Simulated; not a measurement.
**ScAg₃, first-principles data**

ScAg$_{3}$:
```
CELL_PARAMETERS angstrom
      4.15765     0.00000     0.00000
      0.00000     4.15765     0.00000
      0.00000     0.00000     4.15765
ATOMIC_POSITIONS crystal
  Ag 0.00000 0.50000 0.50000
  Ag 0.50000 0.50000 0.00000
  Ag 0.50000 0.00000 0.50000
  Sc 0.00000 0.00000 0.00000
```

Space group Pm-3m (No. 221), Cu3Au type; conventional cell a = 4.1576 Å, b = 4.1576 Å, c = 4.1576 Å, α = 90.00°, β = 90.00°, γ = 90.00°.

Method: PBEsol (plane waves, PAW). Structure relaxed to zero pressure with the same functional. Other levels are named where they apply.

**Cell and energy**

- Volume per atom = 17.97 Å³
- Density = 8.52 g/cm³
- Formation energy from the elements (no fitted shifts) = -0.11 eV/atom

**Electronic structure**

- Electronic character: metallic (no gap)
- Density of states at the Fermi level: 0.76 states/eV per atom (mean over ±0.08 eV)
- Gap with spin–orbit coupling: none (metallic)

**Mechanics**

Bulk modulus (Birch–Murnaghan fit): 100 GPa
Pressure derivative B′: 5.2

**Phonons**

* **Highest zone-centre frequency**: 190 cm^-1
* **Zone-centre stability**: no imaginary mode at Γ

The start of the workflow was typed in or built on a structure type; neither database checked (COD, Materials Project) lists it. Its standing as an ambient phase is unchecked. Symmetry was held in the PBEsol relaxation. The run is not spin-polarised. As this level gives no gap, phonon frequencies hold no LO–TO term and depend on the k-mesh and smearing (Fermi–Dirac, 0.1 eV here). The references are the lowest solids computed at this level, not always the standard phases. Spin–orbit coupling is left out wherever it is not named.

Potentials: the earlier of the program's two PAW sets. The files were generated under PBE; for other functionals the program regenerates the frozen cores, and for LDA and PBEsol the local potential too.
